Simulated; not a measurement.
## CmPd3, relaxation

Input:

```yaml
crystal:
  lattice:
    - [4.218059, 0.022654, -0.013285]
    - [0.022654, 4.267062, 0.12825]
    - [-0.013285, 0.12825, 4.209126]
  atoms:
    - { symbol: Pd, position: [0.983905, 0.470844, 0.482036], spin: 1.0 }
    - { symbol: Pd, position: [0.489297, 0.019323, 0.510636], spin: -1.0 }
    - { symbol: Pd, position: [0.491989, 0.518755, 0.032342], spin: 1.0 }
    - { symbol: Cm, position: [0.998665, 0.986796, 0.99438], spin: -7.0 }
kpoints:
  mp_grid: { grid: [4, 4, 4], shift: [0.5, 0.5, 0.0] }
magnetization:
  spin_polarized: true
scf:
  occupations: { method: fermi_dirac, width: 0.0959 }
  lower_state_search: "off"
hamiltonian:
  pseudopotentials: { kind: paw }
  xc: pbe
basis:
  ecutwfc: 420
  fft_grid_basis: typed
relax:
  max_steps: 40
  cell: { p_target: 0.0 }
output:
  forces: true
  stress: true
  eigenvalues: true
  bader: true
  populations: true
  elf: true
  write_potential: true
  volumetric_format: npy
  dos:
    e_range: [-12, 8]
    de: 0.05
    projected: { site_lists: { Cm: [Cm], Pd: [Pd] } }
checkpoint:
  read: saved_state
```

Run with:

```bash
dft run input.yaml --threads 2 --pin off --max-ram 4096MiB --backend cpu --events-out ev --progress --plain --runs-dir out
```

Origin of the cell: a strained cell with displaced atoms, so it need not be a known compound.

The saved state is a converged single point of the same cell, with its larger moments on Cm4 down.

Output (shortened):

```
Cm: projections on atomic orbitals take those of the free atom [Xe 4f14 5d10] 5f7 6s2 6p6 6d1 7s2, of charge +0.00 (hamiltonian.pseudopotentials.projection_atoms); the dataset's partial waves […]
Pseudopotentials: kind: paw
Pseudopotential: Pd, paw, valence charge 18, recommended cutoff 420 eV (normal), Pd.paw
Pseudopotential: Cm, paw, valence charge 18, recommended cutoff 420 eV (normal), Cm.paw
Functional definition: PBE
  exchange = pbe_x(kappa = kappa, mu = beta*pi^2/3)
  correlation = pbe_c(beta = beta)
Crystal: 4 atoms, lattice volume = 75.687 Å³
Basis set: ecut = 420 eV, 1453 PW (Γ), exchange–correlation on 60×60×60 points (8 copies of the dense FFT grid, shifted against one another)
Bands: 50, of which v1, the nominal top of the filled ones, is band 36 counted from 1 (35 counted from 0)
Symmetry: 1 space group operations
[… 9 lines left out …]
Starting moments: Σ|m| = 10 μB on 4 of 4 sites; this step starts from the density that it was given
Functional: x = pbe(κ = 0.804, μ = 0.219515), c = pbe(β = 0.066725)
SCF iter   1: F=—  HF=-37115.747074 eV  Δρ=1.91e-3  dr2=8.94e-4  dr2_m=4.73e-4  M=-6.988 μB ∫|m|=7.013 μB
SCF iter   2: F=—  HF=-37115.753235 eV  Δρ=1.36e-3  dr2=3.53e-4  dr2_m=2.36e-4  M=-6.987 μB ∫|m|=7.012 μB
SCF iter   3: F=—  HF=-37115.757675 eV  Δρ=5.70e-4  dr2=5.10e-5  dr2_m=1.12e-4  M=-6.986 μB ∫|m|=7.011 μB
SCF iter   4: F=—  HF=-37115.758837 eV  Δρ=2.88e-4  dr2=5.17e-6  dr2_m=5.47e-5  M=-6.986 μB ∫|m|=7.011 μB
SCF iter   5: F=—  HF=-37115.759248 eV  Δρ=2.03e-4  dr2=2.21e-6  dr2_m=2.74e-5  M=-6.985 μB ∫|m|=7.011 μB
SCF iter   6: F=—  HF=-37115.759453 eV  Δρ=1.42e-4  dr2=3.93e-7  dr2_m=1.39e-5  M=-6.985 μB ∫|m|=7.011 μB
SCF iter   7: F=—  HF=-37115.759556 eV  Δρ=1.01e-4  dr2=2.19e-7  dr2_m=7.01e-6  M=-6.985 μB ∫|m|=7.011 μB
SCF iter   8: F=—  HF=-37115.759661 eV  Δρ=9.49e-6  dr2=6.09e-8  dr2_m=4.47e-8  M=-6.984 μB ∫|m|=7.011 μB
SCF iter   9: F=-37115.759661 eV  HF=-37115.759661 eV  Δρ=5.41e-6  dr2=3.55e-8  dr2_m=1.24e-8  M=-6.984 μB ∫|m|=7.011 μB
relax step   1: F+E_penalty+E_count = -37115.759661 eV  Δ(F+E_penalty+E_count) = +0.000e0 eV  max|allowed force component| = 5.361e-1 eV/Å  Δτ_max = 0.0000 Å  P = -3.132 GPa  Ω = 75.687 Å³  ( […]
relax step   2: F+E_penalty+E_count = -37115.975848 eV  Δ(F+E_penalty+E_count) = -2.162e-1 eV  max|allowed force component| = 9.370e-2 eV/Å  Δτ_max = 0.1576 Å  P = +3.303 GPa  Ω = 70.592 Å³ […]
relax step   3: F+E_penalty+E_count = -37115.994548 eV  Δ(F+E_penalty+E_count) = -1.870e-2 eV  max|allowed force component| = 1.978e-2 eV/Å  Δτ_max = 0.0172 Å  P = -1.194 GPa  Ω = 73.110 Å³ […]
relax step   4: F+E_penalty+E_count = -37115.997851 eV  Δ(F+E_penalty+E_count) = -3.304e-3 eV  max|allowed force component| = 5.303e-4 eV/Å  Δτ_max = 0.0046 Å  P = +0.001 GPa  Ω = 72.379 Å³ […]
relax step   5: F+E_penalty+E_count = -37115.995846 eV  Δ(F+E_penalty+E_count) = +2.006e-3 eV  max|allowed force component| = 5.304e-4 eV/Å  Δτ_max = 0.0000 Å  P = +0.015 GPa  Ω = 72.379 Å³  stress off target by 2.36e-2 GPa […]
SCF 5 converged in 8 iterations: F = -37115.995846 eV  dr2 = 3.37e-11
basis re-selected at this cell: Δ(F+E_penalty+E_count) = +2.006e-3 eV, ΔP = +0.014 GPa vs the last step (what re-selecting the basis moved, of the pressure what is left beyond the Pulay corre […]
SCF converged after 8 iterations
Magnetization: -6.9616 μB (32.5192 up, 39.4808 down)
Absolute magnetization: 6.9972 μB (∫|ρ↑−ρ↓|, with the PAW one-centre terms)
Spin contamination: 0.1159 ħ² per cell (⟨S²⟩ above its minimum at these occupations)
Per-site moments (μB) at R_I (Å): [(-0.034169, 1.212811), (-0.034201, 1.212833), (-0.030936, 1.212811), (-6.648532, 1.212833)]
Free energy (F): -37115.995846 eV
Harris-Foulkes:  -37115.995846 eV  (|F-HF|=2.18e-11)
Internal energy: -37115.928703 eV  (E = F + TS)
E sigma→0 (E₀):  -37115.962274 eV
Entropy (-TS):   -0.067143 eV (-16.786 meV/atom)
Fermi energy:    18.156502 eV
--- Per-component energies (eV) ---
  E_band       = -388.635956
  E_kinetic    = 1905.055502
  E_local      = -7264.158534  (includes V_loc(G=0)·N_el)
  E_nonlocal   = 1432.722997
  E_hartree    = 2918.392683
  E_xc         = -684.131037
  E_vxc        = -829.794806  (∫ρ·V_xc dr)
  E_paw        = -25158.294834  (= ΣΔE_a)
  E_vpaw       = -1469.246977  (= ΣTr[D̂ρ^β])
  E_aug_tail   = 0.000640  (compensation charges beyond the density's cutoff)
  E_ewald      = -10265.516119
  E_smearing   = -0.067143  (= −TS)
  Σ components = -37115.995846   (vs F -37115.995846, Δ=0.00e0)
--- Forces (eV/Å), atoms counted from 1 ---
  atom   1  Pd     0.000019    -0.000007    -0.000122
  atom   2  Pd    -0.000213     0.000220     0.000227
  atom   3  Pd     0.000077    -0.000129    -0.000530
  atom   4  Cm     0.000117    -0.000085     0.000425
  max |Σ_I F_I| component: 6.81e-8 eV/Å
--- Stress (GPa, compression-positive) ---
        0.023020      -0.002439      -0.000569
       -0.002439       0.013191      -0.000385
       -0.000569      -0.000385       0.009506
  P = ⅓ Tr σ = 0.0152 GPa (0.152 kbar)
--- Relaxed structure (4 steps of the walk, 4 accepted, 1 SCFs on fresh bases) ---
  F+E_penalty+E_count = -37115.995846 eV   max|allowed force component| = 5.304e-4 eV/Å   (the final SCF, on the basis selected at the relaxed cell)
  cell:  # Å, volume = 72.3792 Å³
    - [4.185965, 8.871e-5, 0.000109]
    - [8.724e-5, 4.186550, -0.000847]
    - [-6.938e-5, 0.000861, 4.130110]
  atoms:
    - { symbol: Pd, position: [0.990964, 0.498929, 0.504852] }
    - { symbol: Pd, position: [0.490971, -0.001081, 0.504838] }
    - { symbol: Pd, position: [0.490959, 0.498934, 0.004875] }
    - { symbol: Cm, position: [0.990961, 0.998935, 1.004829] }
--- Löwdin populations: 4 sites ---
  site symbol       q [e]    m [muB]
     0     Pd     17.3236    -0.0291
     1     Pd     17.3235    -0.0291
     2     Pd     17.3255    -0.0267
     3     Cm     19.3106    -6.9039
  spilling = 0.009955 (of n_electrons = 72.000000)
--- Bader charges: 4 sites ---
  site symbol  charge [e]  shift [e]    m [muB]
     0     Pd     -0.4399     0.0000    -0.0520
     1     Pd     -0.4400     0.0000    -0.0520
     2     Pd     -0.4336     0.0000    -0.0478
     3     Cm      1.3135     0.0000    -6.8099
  estimated error of the sums over rays = 2.3e-4 e
```

Before:

Space group P1 (No. 1); the run's cell has a = 4.218 Å, b = 4.269 Å, c = 4.211 Å, α = 86.53°, β = 90.35°, γ = 89.39°. Shortest distances: Pd–Pd 2.80 Å, Cm–Pd 2.87 Å.

After:

Space group P4/mmm (No. 123); the run's cell has a = 4.186 Å, b = 4.187 Å, c = 4.130 Å, α = 90.00°, β = 90.00°, γ = 90.00°. Shortest distances: Pd–Pd 2.94 Å, Cm–Pd 2.94 Å.

| Item | Value |
| --- | --- |
| Free energy lowered by | 59.0 meV/atom |
| Volume change | -4.37 % |
| Final pressure | 0.02 GPa |
| Relaxation steps listed | 5 |
| Gap on the mesh | none (metal) |
| Site moments at the end (small spheres, which read low) | Cm4 -6.6 μB |
| Total moment | 6.96 μB |

Caveats: f shells without a U or exact exchange are poorly placed; no spin-orbit coupling, though heavy elements are present; the k mesh is coarse if the cell is a metal; the magnetic state was chosen at the start cell and may not be the lowest after relaxing; the program can leave such a cell on a higher state.

It ran for 95 s on 2 threads of Arm Neoverse V1 (shared host), peak memory 0.47 GiB, from a saved density.
